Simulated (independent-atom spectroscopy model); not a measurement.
Calculated thin-foil intensities (RBEB ionisation, xraylib yields and rates) for an ideal detector. Only a fixed set of main lines is modelled (Kα, Kβ; from Sc Lℓ, Lη, Lα, Lβ1-4,6,15, Lγ1-3; from Gd Mα and Mβ, which are rough), and Siegbahn partners within 80 eV are merged at their weighted mean. Lines under 0.5 % are left out. Conditions: 200 keV beam, spectrum up to 20 keV.

Q: Every element of the compound shows at least one peak. Which elements are present, and in what ratio?

```csv
energy (keV),relative intensity
0.811,1.5
0.929,24.6
0.949,6.3
1.022,1.2
1.204,4.5
1.245,1.7
1.379,100.0
1.419,42.8
1.482,1.1
1.490,5.9
1.694,25.9
1.752,11.1
1.823,1.5
8.041,23.5
8.905,3.1
11.208,75.6
12.494,11.3
12.652,0.62
13.375,16.0
14.958,2.5
```

In this model the signal per atom, relative to the largest, is 0.949 for the peak at 0.929, 0.965 for the peak at 1.379, 1.00 for the peak at 1.694.

A: RbCuSe₄. Assignments: 0.811 Cu Lℓ, 0.929 Cu Lα1,2, 0.949 Cu Lβ1, 1.022 Cu Lβ3,4, 1.204 Se Lℓ, 1.245 Se Lη, 1.379 Se Lα1,2, 1.419 Se Lβ1, 1.482 Rb Lℓ, 1.490 Se Lβ3,4, 1.694 Rb Lα1,2, 1.752 Rb Lβ1, 1.823 Rb Lβ3,4, 8.041 Cu Kα1,2, 8.905 Cu Kβ1,3, 11.208 Se Kα1,2, 12.494 Se Kβ1,3, 12.652 Se Kβ2, 13.375 Rb Kα1,2, 14.958 Rb Kβ1,3. Intensity over signal per atom gives Cu 24.6/0.949 ≈ 26, Se 100.0/0.965 ≈ 100, Rb 25.9/1.00 ≈ 26, in the ratio 1 : 4 : 1.
